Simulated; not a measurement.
An input:

Input:
```yaml
crystal:
  lattice:
    - [5.5631615428, 0.0, 0.0]
    - [-2.7815807714, 4.8178392214, 0.0]
    - [0.0, 0.0, 34.0]
  periodic: [true, true, false]
  atoms:
    - { symbol: Sr, position: [0.3333333333, 0.6666666667, 0.4562358677] }
    - { symbol: Te, position: [0.6666666667, 0.3333333333, 0.446999603] }
    - { symbol: Te, position: [0.3333333333, 0.6666666667, 0.553000397] }
    - { symbol: Sr, position: [0.6666666667, 0.3333333333, 0.5437641323] }
kpoints:
  mp_grid: { grid: [12, 12, 1] }
basis: { xc_grid: 2 }
hamiltonian:
  xc: pbe
  pseudopotentials: { kind: paw }
scf:
  occupations: { method: gaussian, width: 0.01 }
relax:
  f_tol: 0.002
  max_steps: 80
  cell: { stress_2d_tol: 0.01 }
output:
  eigenvalues: true
```

Task: How many symmetry operations and irreducible k-points will the run report?

Result: 12 operations, 19 of 144 k-points.

Task: With a cutoff of 420 eV, how many plane waves at Γ?

Result: 17849.

It took very roughly 2.3 core-minutes on shared server cores.

Space group P-3m1. The layer was typed in or built on a layer type; whether it exists free-standing was not checked. The PBE relaxation kept the symmetry of its start; its stability against distortions is not shown here. Scalar-relativistic: spin–orbit coupling is off unless named, which matters more the heavier the elements.

Potentials: the later of the program's two PAW sets.

The program is a plane-wave DFT code.
